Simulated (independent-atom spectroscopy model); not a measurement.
**Angle-resolved photoemission from 21 nm ZnO on GaAs**

Model calculation of the angle-resolved photoelectron peak ratio of a uniform film on a substrate, with effective attenuation lengths from TPP-2M inelastic mean free paths (nominal band gaps) corrected for elastic scattering by the single-scattering albedo, Dirac-Hartree-Slater cross sections, magic-angle geometry in the dipole approximation. Angles are from the surface normal. Film ZnO (5.58 g/cm³) on GaAs (5.32 g/cm³), photon energy 9251.7 eV, peaks Zn 2s (film) and As 2s (substrate).

Attenuation lengths: 10.2 nm for the film peak in the film, 9.84 nm for the substrate peak in the film and 11.0 nm in the substrate.

The ratio is R = R∞·[1 − exp(−d/(L_f cos θ))]/exp(−d/(L_s cos θ)), with L_f and L_s the first two lengths and R∞ = 1.299 the ratio of the bulk signals, which holds the third.

```
emission angle (°)  film/substrate ratio
                 0                  9.58
                10                  9.95
                20                  11.2
                30                  13.9
                40                  19.7
                45                  25.2
                50                  34.5
                55                  52.2
```
